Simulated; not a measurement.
Relaxed EuO (rock salt):

```xyz
2
Lattice="0.0000 2.5308 2.5308 2.5308 0.0000 2.5308 2.5308 2.5308 0.0000" Properties=species:S:1:pos:R:3 pbc="T T T"
O      0.0000     0.0000     0.0000
Eu     2.5308     2.5308     2.5308
```

In this cell atom 1 (O, nearest neighbour Eu at 2.531 Å; its periodic images, 3.6 Å or more away, move with it) is moved by s along Cartesian [110], unit vector (0.707, 0.707, 0.000); all other atoms and the cell stay fixed.

Method: PBE (plane waves to 420 eV, PAW, scalar-relativistic). k mesh 13×13×13 (Γ-centred), Fermi-Dirac smearing 0.05 eV. Energies are smeared free energies. With partly filled bands, energies and forces of such displacements shift with the k mesh and the smearing. EuO is run spin-polarised and with no Hubbard U. EuO was relaxed with its symmetry unable to fall. Relaxed EuO ends ferromagnetic. Other magnetic orders were not checked, so this need not be the ground state. The f-shell state is unchecked: a lower one may exist. ΔE is measured from the undisplaced structure. The last digit holds for this mesh only.

```csv
s (Å),ΔE (meV/cell)
-0.250,86.6
-0.200,withheld
-0.150,31.0
-0.100,13.8
-0.050,3.5
0.000,0.0
0.050,3.5
0.100,13.8
0.150,31.0
0.200,withheld
0.250,86.6
```

Question: Fit an even polynomial form (powers 2, 4) to the given rows and predict ΔE at s = -0.200.

Answer: Least squares on the 9 given rows: ΔE = (1375)·s² + (163.6)·s⁴, in meV/cell with s in Å; root-mean-square residual 0.04 meV/cell. At -0.200 the fit gives 55.3 meV/cell; the calculation gives 55.2 meV/cell, so the interpolation is off by 0.1 (+0.2 %). The quadratic term alone would give 55.0 meV/cell.

(For displaced atoms, the force is minus the slope of the energy, and its curvature is a force constant, which sets phonon frequencies.)
